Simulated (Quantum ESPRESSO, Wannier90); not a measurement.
**Tight-binding from DFT: ZnO (zinc blende)**

```
begin unit_cell_cart
ang
    0.0000000000    2.2792550000    2.2792550000
    2.2792550000    0.0000000000    2.2792550000
    2.2792550000    2.2792550000    0.0000000000
end unit_cell_cart
begin atoms_frac
Zn   0.0000000000  0.0000000000  0.0000000000
O    0.2500000000  0.2500000000  0.2500000000
end atoms_frac
```

Structure: Materials Project mp-1986, symmetrised, not relaxed again. COD (Crystallography Open Database) has the formula in 2 space groups, this one among them (matched by group alone). Computed values, not measurements, from PBEsol: Quantum ESPRESSO (norm-conserving PseudoDojo potentials, cutoff 68 Ry, no spin polarisation, no spin-orbit coupling) on a Γ-centred 12×12×12 mesh, then Wannier90. Density: 12×12×12 mesh, Gaussian smearing 0.01 Ry.

A tight-binding model is made by disentanglement and projection with no localisation steps (num_iter = 0), so the 13 orbitals stay atom-like: hydrogen-like Zn: s;p;d; O: s;p, axes along x, y, z; frozen window up to 2.15 eV relative to the valence-band maximum. It follows pw.x to 1.0 meV rms for states up to 1.6 eV relative to the valence-band maximum. Matrix elements depend on this choice of orbitals and windows.

### Question
What are the on-site energies relative to the valence-band maximum, and how fast do the hoppings decay?

### Answer
```csv
atom,orbitals,energy (eV)
Zn1,s,5.48
Zn1,pz px py,11.96
Zn1,dz2 dx2-y2,-4.61
Zn1,dxz dyz dxy,-4.85
O2,s,-15.07
O2,pz px py,-1.49
```

```tsv
distance of the centres (Å)	largest modulus (eV)
1–2	1.4
3–4	0.58
4–5	0.055
5–6	0.028
6–7	0.018
7–8	0.0052
8–9	0.0026
9–10	0.0044
10–11	0.0021
11–12	0.0016
12–13	0.00079
```
